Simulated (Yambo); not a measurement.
Yambo run on GaAl$_{3}$N$_{4}$ (space group Pm, No. 6). The wavefunctions are norm-conserving PBE (stringent potentials; Quantum ESPRESSO, 114 Ry, scalar-relativistic) ones on a 2×4×2 mesh (25 occupied bands); a = 5.0435 Å, b = 3.1301 Å, c = 5.4179 Å, α = 90.00°, β = 90.04°, γ = 90.00°.

Yambo input:

```
rim_cut
gw0
dyson
el_el_corr
HF_and_locXC
cohsex
em1s
RandQpts= 1000000
RandGvec= 1 Ry
EXXRLvcs= 114 Ry
VXCRLvcs= 456 Ry
Chimod= "HARTREE"
% BndsRnXs
 5 | 378 |
%
NGsBlkXs= 15 Ry
% LongDrXs
 1.0 | 1.0 | 1.0 |
%
ExtendOut
% QPkrange
 1 | 1 | 25 | 26 |
%
```

k points by index: 1 = Γ.

Resulting energies as the program prints them:

```
#    K-point    Band    Eo [eV]    E [eV]    E-Eo [eV]    Vxc [eV]    Vnlxc [eV]    Sc|Eo [eV]    Re(Z)    Im(Z)
#
    1    25    0.000000    -3.782735    -3.782735    -17.50504    -21.26803    -0.019744    1.000000    0.000000
    1    26    3.566228    2.566909    -0.999319    -13.28926    -8.763203    -5.525376    1.000000    0.000000
```
(The two width columns are left out.) Convergence of these settings isn't established.

Spin-orbit coupling is not included.

Geometry relaxed with PBEsol.

The structure is a Materials Project entry; no match was found in the copy of COD used, and its stability was not checked.
